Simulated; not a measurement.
Q: MgTl (CsCl type, Pm-3m) is relaxed with PBEsol in a plane-wave PAW code. What lattice parameters of the conventional cell result?

A: a = 3.623 Å.

The workflow started from an entry of the Crystallography Open Database (COD). Its standing as an ambient phase is unchecked. Symmetry was held in the PBEsol relaxation; of distortions, only those at the zone centre were tested. Scalar-relativistic: spin–orbit coupling is off unless named, which matters more the heavier the elements.

Potentials: the later of the program's two PAW sets.
